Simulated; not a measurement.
An input:

Input:
```yaml
crystal:
  lattice:
    - [6.3370957482, 0.0, 0.0]
    - [-3.1685478741, 5.4880859042, 0.0]
    - [0.0, 0.0, 7.8267646669]
  atoms:
    - { symbol: Sc, position: [0.0, 0.67176117, 0.0] }
    - { symbol: Si, position: [0.0733340924, 0.4059873269, 0.25] }
    - { symbol: Sc, position: [0.67176117, 0.0, 0.0] }
    - { symbol: Si, position: [0.0, 0.0, 0.25] }
    - { symbol: Si, position: [0.5940126731, 0.6673467656, 0.25] }
    - { symbol: Sc, position: [0.32823883, 0.32823883, 0.0] }
    - { symbol: Si, position: [0.6666666667, 0.3333333333, 0.25] }
    - { symbol: Si, position: [0.3326532344, 0.9266659076, 0.25] }
    - { symbol: Sc, position: [0.0, 0.67176117, 0.5] }
    - { symbol: Si, position: [0.3333333333, 0.6666666667, 0.75] }
    - { symbol: Si, position: [0.9266659076, 0.3326532344, 0.75] }
    - { symbol: Sc, position: [0.67176117, 0.0, 0.5] }
    - { symbol: Si, position: [0.0, 0.0, 0.75] }
    - { symbol: Si, position: [0.6673467656, 0.5940126731, 0.75] }
    - { symbol: Sc, position: [0.32823883, 0.32823883, 0.5] }
    - { symbol: Si, position: [0.4059873269, 0.0733340924, 0.75] }
kpoints:
  mp_grid: { grid: [8, 8, 6] }
hamiltonian:
  xc: r2scan
  pseudopotentials: { paw: { folder: ./paw }, kind: paw }
scf:
  occupations: { method: gaussian, width: 0.05 }
relax:
  f_tol: 0.002
  max_steps: 60
  cell: { stress_tol: 0.015 }
output: { eigenvalues: true }
```

Task: How many symmetry operations and irreducible k-points will the run report?

Result: 12 operations, 40 of 384 k-points.

Task: With a cutoff of 500 eV, how many plane waves at Γ?

Result: 6947.

It took roughly 18 core-minutes on shared server cores.

Space group P-62c. The start of the workflow was typed in or built on a structure type; neither database checked (COD, Materials Project) lists it. Its standing as an ambient phase is unchecked. The cell was relaxed with r²SCAN under the symmetry of its start; whether a distortion lowers the energy is not shown. No spin polarisation was allowed.

Potentials: the earlier of the program's two PAW sets. The files were generated under PBE; for other functionals the program regenerates the frozen cores, and for LDA and PBEsol the local potential too.

The program is a plane-wave DFT code.
